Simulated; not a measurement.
Input file for the program:

Input:
```yaml
crystal:
  lattice:
    - [3.1732603423, 0.0, 0.0]
    - [0.0, 3.1732603423, 0.0]
    - [0.0, 0.0, 3.1732603423]
  atoms:
    - { symbol: Ta, position: [0.5, 0.5, 0.5] }
    - { symbol: Ru, position: [0.0, 0.0, 0.0] }
kpoints:
  mp_grid: { grid: [10, 10, 10] }
  band_path:
    path:
      - [[0.0, 0.0, 0.0], [0.0, 0.5, 0.0], [0.5, 0.5, 0.0], [0.0, 0.0, 0.0], [0.5, 0.5, 0.5], [0.0, 0.5, 0.0]]  # Γ-X-M-Γ-R-X
      - [[0.5, 0.5, 0.5], [0.5, 0.5, 0.0]]  # R-M
    npoints: 12
basis: { xc_grid: 2 }
hamiltonian:
  xc: pbe
  pseudopotentials: { kind: paw }
magnetization: { noncollinear: true, spin_orbit: true }
scf:
  n_extra_bands: 13
  convergence: { dr2_threshold: 0.0000000001 }
  occupations: { method: gaussian, width: 0.05 }
output: { eigenvalues: true }
```

Output (shortened):

```
Pseudopotential: Ta, paw_fr, valence charge 13
Pseudopotential: Ru, paw_fr, valence charge 16
Functional definition: PBE
non-collinear run that drives no moment, with spin-orbit …
Crystal: 2 atoms, lattice volume = 31.953 Å³
Basis set: ecut = 420 eV, 619 PW (Γ), exchange–correlation on 48×48×48 points (8 copies of the dense FFT grid, shifted against one another)
Bands: 42, of which v1, the nominal top of the filled ones, is band 29 counted from 1 (28 counted from 0)
Symmetry: 48 space group operations + 48 with time reversal
k-points: 56 of 1000
Projection manifold: j_resolved (fully-relativistic pseudo-atomic orbitals)
SCF iter   1: F=—  HF=-15839.624042 eV  |F-HF|=—  |Δ(HF+E_count)|=         —  Δρ=2.42e-1  dr2=3.07e1  dr2_m=0.00e0 (ungated)  ethr=3.10e-3  |M|=0.00e0 ∫|m|=0.00e0 μB  |m|>n=0.0e0 m-floor=0.0e0 τ_xc=0.0e0  β_m=0.30  ⟨swp⟩=6.3  Hψ=5227  notcnv=0  defer=22
preconditioner: auto → none
SCF iter   2: F=—  HF=-15835.808552 eV  |F-HF|=—  |Δ(HF+E_count)|=    3.82e0  Δρ=5.87e-2  dr2=1.08e0  dr2_m=0.00e0 (ungated)  ethr=3.10e-3  |M|=0.00e0 ∫|m|=0.00e0 μB  |m|>n=0.0e0 m-floor=0.0e0 τ_xc=0.0e0  β_m=0.33  ⟨swp⟩=2.7  Hψ=2444  notcnv=0  defer=336
SCF iter   3: F=—  HF=-15835.635793 eV  |F-HF|=—  |Δ(HF+E_count)|=   1.73e-1  Δρ=2.34e-2  dr2=9.31e-2  dr2_m=0.00e0 (ungated)  ethr=3.10e-3  |M|=0.00e0 ∫|m|=0.00e0 μB  |m|>n=0.0e0 m-floor=0.0e0 τ_xc=0.0e0  β_m=0.47  ⟨swp⟩=2.4  Hψ=1597  notcnv=0  defer=344
SCF iter   4: F=—  HF=-15835.647634 eV  |F-HF|=—  |Δ(HF+E_count)|=   1.18e-2  Δρ=8.00e-3  dr2=7.80e-3  dr2_m=0.00e0 (ungated)  ethr=3.21e-4  |M|=0.00e0 ∫|m|=0.00e0 μB  |m|>n=0.0e0 m-floor=0.0e0 τ_xc=0.0e0  β_m=0.57  ⟨swp⟩=2.6  Hψ=1780  notcnv=0  defer=320
SCF iter   5: F=—  HF=-15835.651781 eV  |F-HF|=—  |Δ(HF+E_count)|=   4.15e-3  Δρ=1.54e-3  dr2=1.21e-3  dr2_m=0.00e0 (ungated)  ethr=2.69e-5  |M|=0.00e0 ∫|m|=0.00e0 μB  |m|>n=0.0e0 m-floor=0.0e0 τ_xc=0.0e0  β_m=0.66  ⟨swp⟩=2.3  Hψ=1912  notcnv=0  defer=320
SCF iter   6: F=—  HF=-15835.651673 eV  |F-HF|=—  |Δ(HF+E_count)|=   1.08e-4  Δρ=3.70e-4  dr2=3.36e-5  dr2_m=0.00e0 (ungated)  ethr=4.17e-6  |M|=0.00e0 ∫|m|=0.00e0 μB  |m|>n=0.0e0 m-floor=0.0e0 τ_xc=0.0e0  β_m=0.73  ⟨swp⟩=1.9  Hψ=1205  notcnv=0  defer=320
SCF iter   7: F=—  HF=-15835.651667 eV  |F-HF|=—  |Δ(HF+E_count)|=   5.58e-6  Δρ=9.07e-5  dr2=3.28e-6  dr2_m=0.00e0 (ungated)  ethr=1.16e-7  |M|=0.00e0 ∫|m|=0.00e0 μB  |m|>n=0.0e0 m-floor=0.0e0 τ_xc=0.0e0  β_m=0.86  ⟨swp⟩=2.4  Hψ=1764  notcnv=0  defer=320
SCF iter   8: F=—  HF=-15835.651666 eV  |F-HF|=—  |Δ(HF+E_count)|=   1.22e-6  Δρ=1.65e-5  dr2=8.44e-8  dr2_m=0.00e0 (ungated)  ethr=1.13e-8  |M|=0.00e0 ∫|m|=0.00e0 μB  |m|>n=0.0e0 m-floor=0.0e0 τ_xc=0.0e0  β_m=0.81  ⟨swp⟩=1.3  Hψ=1050  notcnv=0  defer=320
SCF iter  10: F=-15835.651668 eV  HF=-15835.651668 eV  |F-HF|=3.64e-12  |Δ(HF+E_count)|=  3.29e-10  Δρ=6.75e-8  dr2=6.43e-13  dr2_m=0.00e0 (ungated)  ethr=1.00e-12  |M|=0.00e0 ∫|m|=0.00e0 μB  |m|>n=0.0e0 m-floor=0.0e0 τ_xc=0.0e0  ⟨swp⟩=8.1  Hψ=5003  notcnv=0
SCF 1 converged in 10 iterations: F = -15835.651668 eV  dr2 = 6.43e-13
NSCF: frozen V_eff on 74 k-points
SCF converged after 10 iterations
Magnetization: |M| = 0.0000 μB,  M = (+0.0000, +0.0000, +0.0000) μB
Absolute magnetization: 0.0000 μB (∫|m|)
  site 0: m = (+0.0000, +0.0000, +0.0000) μB, |m| = 0.0000 μB  (R = 1.13 Å)
  site 1: m = (+0.0000, +0.0000, +0.0000) μB, |m| = 0.0000 μB  (R = 1.13 Å)
Free energy (F): -15835.651668 eV
Harris-Foulkes:  -15835.651668 eV  (|F-HF|=3.64e-12)
Internal energy: -15835.647142 eV  (E = F + TS)
E sigma→0 (E₀):  -15835.649405 eV
Entropy (-TS):   -0.004526 eV (-2.263 meV/atom)
Fermi energy:    21.436412 eV
--- Per-component energies (eV) ---
  E_band       = -181.537129
  E_kinetic    = 879.594293
  E_local      = -1941.246387  (includes V_loc(G=0)·N_el)
  E_nonlocal   = 353.902997
  E_hartree    = 651.852206
  E_xc         = -408.695228
  E_vxc        = -443.036224  (∫ρ·V_xc dr)
  E_paw        = -11878.175488  (= ΣΔE_a)
  E_vpaw       = -334.456183  (= ΣTr[D̂ρ^β])
  E_aug_tail   = -0.000028  (compensation charges beyond the density's cutoff)
  E_ewald      = -3492.879507
  E_smearing   = -0.004526  (= −TS)
  E_closure    = 0.000000  (closes the sum)
  Σ components = -15835.651668   (vs F -15835.651668, Δ=0.00e0)
  [band-id]    e_kinetic+e_local+e_nonlocal+2·e_hartree+e_vxc+e_vpaw+e_augmentation_tail = -181.537120   (vs E_band -181.537129, Δ=8.33e-6)
--- Band table (eV; the first three rows and the last of 56) ---
  k-point 0: bands = ["-51.7394", "-51.7394", "-47.0749", "-47.0749", "-24.0734", "-24.0734", "-20.6740", "-20.6740", "-20.6740", "-20.6740", "-19.8848", "-19.8848", "-11.1044", "-11.1044", "-11.1044", "-11.1044", "12.5792", "12.5792", "15.5086", "15.5086", …
  k-point 1: bands = ["-51.7385", "-51.7385", "-47.0740", "-47.0740", "-24.0744", "-24.0744", "-20.6802", "-20.6802", "-20.6722", "-20.6722", "-19.8916", "-19.8916", "-11.1321", "-11.1321", "-11.1043", "-11.1043", "12.8008", "12.8008", "15.6196", "15.6196", …
  k-point 2: bands = ["-51.7362", "-51.7362", "-47.0718", "-47.0718", "-24.0769", "-24.0769", "-20.6961", "-20.6961", "-20.6674", "-20.6674", "-19.9095", "-19.9095", "-11.2035", "-11.2035", "-11.1040", "-11.1040", "13.4325", "13.4325", "15.9469", "15.9469", …
  k-point 55: bands = ["-51.7162", "-51.7162", "-47.0390", "-47.0390", "-24.1311", "-24.1311", "-20.7607", "-20.7607", "-20.7607", "-20.7607", "-20.0483", "-20.0483", "-11.4447", "-11.4447", "-11.4447", "-11.4447", "17.3036", "17.3036", "17.7828", "17.7828", …
```

Cost: roughly 30 core-seconds on shared cores.

Space group Pm-3m (CsCl type). The workflow started from a Materials Project entry (that database holds measured and hypothetical structures alike); the Crystallography Open Database files this formula in space group No. 221, but the cells were not matched. Its standing as an ambient phase is unchecked. The cell was relaxed with PBE under the symmetry of its start. At this level the phase is mechanically unstable. The run is not spin-polarised.

Potentials: the later of the program's two PAW sets.

The program is a plane-wave DFT code.
